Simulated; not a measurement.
CoGe₂ (space group Cmce)

```
CELL_PARAMETERS angstrom
      5.37844    -2.79596     0.00000
      5.37844     2.79596     0.00000
      0.00000     0.00000     5.59015
ATOMIC_POSITIONS crystal
  Co 0.11675 0.11675 0.50000
  Co 0.88325 0.88325 0.50000
  Co 0.38325 0.38325 0.00000
  Co 0.61675 0.61675 0.00000
  Ge 0.15877 0.84123 0.15857
  Ge 0.84123 0.15877 0.84143
  Ge 0.34123 0.65877 0.65857
  Ge 0.65877 0.34123 0.34143
  Ge 0.50187 0.99813 0.25000
  Ge 0.49813 0.00187 0.75000
  Ge 0.99813 0.50187 0.75000
  Ge 0.00187 0.49813 0.25000
```

E(V) scan at fixed shape, V₀ the volume above. The atoms relax within the cell's symmetry.

Level of theory: PBEsol (plane waves to 420 eV, PAW, scalar-relativistic). k mesh 8×8×7 (Γ-centred), Fermi-Dirac smearing 0.05 eV. E stands for the smeared free energy. Stress and pressure are positive under compression. With the shape held, the modulus is that of even scaling; a crystal free to change shape is softer. At this level CoGe2 is a metal, with bands that overlap by about 0.33 eV. CoGe2 is run without spin polarisation. CoGe2 was relaxed with its symmetry unable to fall. This structure of CoGe2 comes from the Materials Project and wasn't matched to a measured cell, so whether it has been observed is unchecked. The zero of ΔE is the relaxed starting cell.

The scan covers V/V₀ from 0.840 to 1.160 in 9 points.

What is the fitted pressure derivative B₀′?

4.8.

What bulk modulus at fixed cell shape B₀ follows from a third-order Birch-Murnaghan fit?

146 GPa.

(Under strain, the slope of the energy per volume gives the stress and its curvature an elastic modulus.)
